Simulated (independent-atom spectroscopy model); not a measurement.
**Photon attenuation of Ba₂Sn**

Material: Ba₂Sn, density 4.849 g/cm³ (from a DFT-relaxed cell). Computed as the mass-weighted sum of elemental attenuation coefficients from the Elam tables.

```csv
hν (keV),μ/ρ (cm²/g),half-value layer (mm),photo (%),coherent (%),incoherent (%)
1.8,2709,0.000528,99.7,0.3,0.0
8.048,303.5,0.00471,98.8,1.1,0.0
17.48,38.70,0.0369,95.8,4.0,0.2
20,26.99,0.0530,94.8,4.9,0.3
50,12.86,0.111,96.4,2.7,0.8
95.7,2.289,0.625,90.1,5.2,4.7
200,0.3809,3.75,66.6,8.3,25.1
262,0.2265,6.31,52.4,8.4,39.2
356,0.1423,10.0,36.1,7.5,56.4
661.7,0.07703,18.6,14.1,4.1,81.7
```
